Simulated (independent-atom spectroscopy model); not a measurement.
**TbGaNi₄: ion backscattering**

Material: TbGaNi₄, density 9.232 g/cm³ (from a DFT-relaxed cell). Simulated ion backscattering from a thin film (Rutherford cross sections with L'Ecuyer screening, mean atomic weights, no energy loss or resonances); ideal resolution, and atoms about as light as the ion give no peak.

Conditions: 2 MeV ⁴He ions, scattering angle 120°.

```csv
energy (keV),assignment,relative intensity,kinematic factor,cross section (b/sr)
1629,Ni,74.5,0.8147,1.79
1683,Ga,22.9,0.8416,2.19
1854,Tb,100.0,0.9272,9.60
```

Question: How do the shares of the listed intensity compare with the atomic fractions?

Answer: Tb: 50.7 % of the intensity, 16.7 % of the atoms; Ni: 37.8 % of the intensity, 66.7 % of the atoms; Ga: 11.6 % of the intensity, 16.7 % of the atoms. The Rutherford cross section grows roughly as Z².
